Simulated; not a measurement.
MgS:
```cif
data_MgS
_chemical_formula_sum 'S1 Mg1'
_space_group_name_H-M_alt 'P 1'
_space_group_IT_number 1
_cell_length_a 4.02872
_cell_length_b 4.02872
_cell_length_c 4.02872
_cell_angle_alpha 60.000
_cell_angle_beta 60.000
_cell_angle_gamma 60.000
loop_
_space_group_symop_operation_xyz
  'x, y, z'
loop_
_atom_site_label
_atom_site_type_symbol
_atom_site_fract_x
_atom_site_fract_y
_atom_site_fract_z
_atom_site_occupancy
S1 S 0.75000 0.75000 0.75000 1
Mg1 Mg 0.00000 0.00000 0.00000 1
```

Relaxed with PBE. PBE in a plane-wave PAW code gives a gap of 3.37 eV.

Problem. What gap does HSE06 give on the same cell (PAW)?

Solution. 4.43 eV, 1.05 eV more. The hybrid was solved on a coarser mesh and at special points; its gap is the smallest among all of these.

| k | v1 PBE | c1 PBE | v1 HSE06 | c1 HSE06 |
|---|---|---|---|---|
| Γ | 0.00 | 3.37 | 0.00 | 4.43 |
| X | -1.00 | 3.90 | ___ | ___ |
| L | -0.32 | 5.05 | ___ | ___ |
| W | -1.28 | 5.52 | ___ | ___ |
| K | -0.79 | 4.83 | ___ | ___ |

Problem. Top valence (v1) and lowest conduction level (c1) in eV from each method's valence maximum (which need not be a listed point): supply the withheld HSE06 values.

Solution. 
- X, v1 HSE06: -1.10
- X, c1 HSE06: 4.87
- W, v1 HSE06: -1.38
- W, c1 HSE06: 6.56
- L, v1 HSE06: -0.35
- L, c1 HSE06: 6.18
- K, v1 HSE06: -0.86
- K, c1 HSE06: 5.86

Cost on shared cores: the PBE run (SCF on a 8×8×8 mesh, then bands and DOS) about 10 core-seconds (a rough figure), the HSE06 run (SCF on 6×6×6, then a few points) around 60 core-seconds (rough); the tasks are unlike.

Space group F-43m (zinc blende). A made-up cell: these elements were put on the sites of a structure type; the Crystallography Open Database copy checked does not list it. COD files the formula under space group No. 225, so this cell is another polymorph or a model. Its standing as an ambient phase is unchecked. Symmetry was held in the PBE relaxation; phonons on a q-mesh show no instability.

Potentials: the later of the program's two PAW sets.
